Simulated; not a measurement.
Si₃Bi₄O₁₂ in space group I-43d (No. 220; Si on 12a, Bi on 16c, O on 48e) at seven volumes, PBEsol in a plane-wave PAW code, atoms relaxed at each in a fixed cubic cell (at 14.295 Å³/atom, a static run on the relaxed structure). One row is withheld.

```
V (Å³/atom)  P (GPa)  gap on the k-mesh (eV)
-----------  -------  ----------------------
13.009          8.18                    4.13
13.438          4.89                    4.08
13.866             ?                       ?
14.295          0.00                    3.98
14.724         -1.74                    3.93
15.153         -3.07                    3.89
15.582         -4.05                    3.86
```

**Question.** Fit the shown pressures and predict the withheld one.

**Answer.** Third-order Birch–Murnaghan: P = (3/2)B₀(x^(7/2) − x^(5/2))[1 + (3/4)(B′ − 4)(x − 1)] with x = (V₀/V)^(2/3). Least squares on the six rows gives V₀ = 14.294 Å³/atom, B₀ = 63.64 GPa, B′ = 6.76. At V = 13.866, x = 1.0205 and P = 2.14 GPa. The run itself gave 2.19 GPa.

**Question.** Do the same for the gap.

**Answer.** A parabola in y = ln(V/V₀) gives E_g = 3.98 + (-1.5)y + (1)y² eV; at y = -0.0304 that is 4.02 eV with unrounded coefficients. The run gave 4.04 eV.

The first step of the workflow began from a Materials Project structure, measured or hypothetical; the Crystallography Open Database files this formula in space group No. 220, but the cells were not matched. Whether it is the stable phase at ambient conditions was not checked. The PBEsol relaxation kept the symmetry of its start; whether a distortion lowers the energy is not shown. Spin–orbit coupling is left out wherever it is not named.

Potentials: the later of the program's two PAW sets.
